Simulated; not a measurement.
An input:

Input:
```yaml
crystal:
  lattice:
    - [0.0, 2.1728044083, 2.1728044083]
    - [2.1728044083, 0.0, 2.1728044083]
    - [2.1728044083, 2.1728044083, 0.0]
  atoms:
    - { symbol: W, position: [0.0, 0.0, 0.0] }
    - { symbol: C, position: [0.5, 0.5, 0.5] }
kpoints:
  mp_grid: { grid: [12, 12, 12] }
  band_path:
    path:
      - [[0.0, 0.0, 0.0], [0.5, 0.0, 0.5], [0.625, 0.25, 0.625]]  # Γ-X-U
      - [[0.375, 0.375, 0.75], [0.0, 0.0, 0.0], [0.5, 0.5, 0.5], [0.5, 0.25, 0.75], [0.5, 0.0, 0.5]]  # K-Γ-L-W-X
    npoints: 12
basis: { xc_grid: 2 }
hamiltonian:
  xc: pbesol
  pseudopotentials: { paw: { folder: ./paw }, kind: paw_fr }
magnetization: { noncollinear: true, spin_orbit: true }
scf:
  n_extra_bands: 12
  convergence: { dr2_threshold: 0.0000000001 }
  occupations: { method: gaussian, width: 0.05 }
output: { eigenvalues: true }
```

### Question
How many symmetry operations and irreducible k-points will the run report?

### Answer
48 operations, 72 of 1728 k-points.

### Question
With a cutoff of 420 eV, how many plane waves at Γ?

### Answer
411.

It took very roughly 14 core-seconds on shared server cores.

Space group Fm-3m (rock salt). The workflow started from a Materials Project entry (that database holds measured and hypothetical structures alike); the Crystallography Open Database copy checked does not list it. It is not the phase usual at ambient conditions (space group No. 187). Symmetry was held in the PBEsol relaxation; its stability against distortions is not shown here. No spin polarisation was allowed. Its formation energy is positive at this level, so the cell may be metastable or incomplete.

Potentials: the earlier of the program's two PAW sets. The files were generated under PBE; for other functionals the program regenerates the frozen cores, and for LDA and PBEsol the local potential too.

The program is a plane-wave DFT code.
